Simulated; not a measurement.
PtW: computed property card

PtW:
```yaml
crystal:
  lattice:
    - [0.00000, 2.60079, 2.60079]
    - [2.60079, 0.00000, 2.60079]
    - [2.60079, 2.60079, 0.00000]
  atoms:
    - { symbol: Pt, position: [0.00000, 0.00000, 0.00000] }
    - { symbol: W, position: [0.50000, 0.50000, 0.50000] }
```

Space group Fm-3m (No. 225), rock salt; conventional cell a = 5.2016 Å, b = 5.2016 Å, c = 5.2016 Å, α = 90.00°, β = 90.00°, γ = 90.00°.

Method: the unnamed program at the PBEsol level (PAW). Structure relaxed to zero pressure with the same functional. Other levels are named where they apply.

Cell and energy:

Volume per atom: 17.59 Å³
Density: 17.88 g/cm³
Formation energy from the elements (no fitted shifts): 0.92 eV/atom

Electronic structure:

- Electronic character = metallic (no gap)
- Density of states at the Fermi level = 1.3 states/eV per atom (mean over ±0.08 eV)
- Gap with spin–orbit coupling = none (metallic)

Mechanics:

- Bulk modulus (Birch–Murnaghan fit): 243 GPa
- Pressure derivative B′: 4.6
- Elastic constants (relaxed ions, GPa): C11 = 337, C12 = 196, C44 = 3.7
- Mechanical stability: stable (all eigenvalues of C positive)

Phonons:

* **Highest zone-centre frequency**: 97 cm^-1
* **Zone-centre stability**: no imaginary mode at Γ

The start of the workflow was typed in or built on a structure type; neither database checked (COD, Materials Project) lists it. Its standing as an ambient phase is unchecked. The cell was relaxed with PBEsol under the symmetry of its start. No spin polarisation was allowed. Its formation energy is positive at this level, so the cell may be metastable or incomplete. As this level gives no gap, shear constants depend on the k-mesh and smearing (Fermi–Dirac, 0.1 eV here). As this level gives no gap, phonon frequencies hold no LO–TO term and depend on the k-mesh and smearing (Fermi–Dirac, 0.1 eV here). The references are the lowest solids computed at this level, not always the standard phases. Scalar-relativistic: spin–orbit coupling is off unless named, which matters more the heavier the elements.

Potentials: the earlier of the program's two PAW sets. The files were generated under PBE; for other functionals the program regenerates the frozen cores, and for LDA and PBEsol the local potential too.
